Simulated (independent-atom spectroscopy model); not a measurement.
X-ray reflectivity of TiSi₂ / Si

Calculated: specular X-ray reflectivity by Parratt recursion with Névot-Croce roughness and Henke factors; no beam divergence or background; θ is the grazing angle of incidence, not 2θ. Photon energy 8047.8 eV; layers from the top.

```csv
layer,density (g/cm³),thickness (nm),roughness of its top (nm)
TiSi₂,4.01,2.39,0.52
Si,2.33,substrate,0.68
```

(θ (°), log₁₀ R): (0.100, -0.02), (0.150, -0.03), (0.200, -0.05), (0.250, -0.75), (0.300, -1.20), (0.350, -1.49), (0.400, -1.71), (0.450, -1.89), (0.500, -2.05), (0.550, -2.20), (0.600, -2.34), (0.650, -2.46), (0.700, -2.59), (0.750, -2.71), (0.800, -2.83), (0.850, -2.95), (0.900, -3.07), (0.950, -3.19), (1.000, -3.31), (1.050, -3.43), (1.100, -3.56), (1.150, -3.68), (1.200, -3.81), (1.250, -3.94), (1.300, -4.07), (1.350, -4.21), (1.400, -4.34), (1.450, -4.48), (1.500, -4.61), (1.550, -4.75), (1.600, -4.88), (1.650, -5.01), (1.700, -5.13), (1.750, -5.24), (1.800, -5.34), (1.850, -5.44), (1.900, -5.52), (1.950, -5.60), (2.000, -5.67), (2.050, -5.74), (2.100, -5.80), (2.150, -5.87), (2.200, -5.93), (2.250, -6.00), (2.300, -6.07), (2.350, -6.14), (2.400, -6.22), (2.450, -6.30), (2.500, -6.38), (2.550, -6.46)

The reflectivity stays below one half from 0.25° on. Away from its ends the grid shows no minima deeper than 0.02 in log₁₀ R, and log₁₀ R is -6.5 at 2.55°.
